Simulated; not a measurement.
CsCl (CsCl type), relaxed and computed with several functionals (plane waves, PAW). Much of their spread follows the volume that each gives.

```
functional  V (Å³/atom)  B₀ by P(V) fit (GPa)
----------  -----------  --------------------
PBEsol            33.67                  18.5
LDA               31.27                     ?
r²SCAN            35.48                  18.3
PBE               37.20                  14.4
```

Task: Fit a straight line to ln B₀ against ln V and predict the withheld value.

Result: Least squares on the 3 shown rows: ln B₀ = -2.47 × ln V + (11.642), with a scatter of 5.9 %. For LDA this gives 23.1. The run itself gave 24.8, a miss of 6.9 % of that.

All cells were relaxed under the symmetry of their starts (and spin orders); stability against distortions was not tested throughout. Spin–orbit coupling is left out wherever it is not named.

Potentials: the earlier of the program's two PAW sets. The files were generated under PBE; for other functionals the program regenerates the frozen cores, and for LDA and PBEsol the local potential too.

The program is a plane-wave DFT code.
